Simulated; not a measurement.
Pt (fcc (Cu type)), relaxed and computed with several functionals (plane waves, PAW). Much of their spread follows the volume that each gives.

```tsv
functional	V (Å³/atom)	B₀ by P(V) fit (GPa)
PBEsol	15.04	?
r²SCAN+D4	15.17	279
LDA	14.76	307
PBE	15.64	248
PBE+D3(BJ)	15.16	276
r²SCAN	15.29	271
```

Task: Fit a straight line to ln B₀ against ln V and predict the withheld value.

Result: Least squares on the 5 shown rows: ln B₀ = -3.66 × ln V + (15.579), with a scatter below 1 %. For PBEsol this gives 287. The run itself gave 287, within the scatter.

All cells were relaxed under the symmetry of their starts (and spin orders); stability against distortions was not tested throughout. Rows with no word on spin ran without spin polarisation. Scalar-relativistic: spin–orbit coupling is off unless named, which matters more the heavier the elements.

Potentials: the later of the program's two PAW sets.

The program is a plane-wave DFT code.
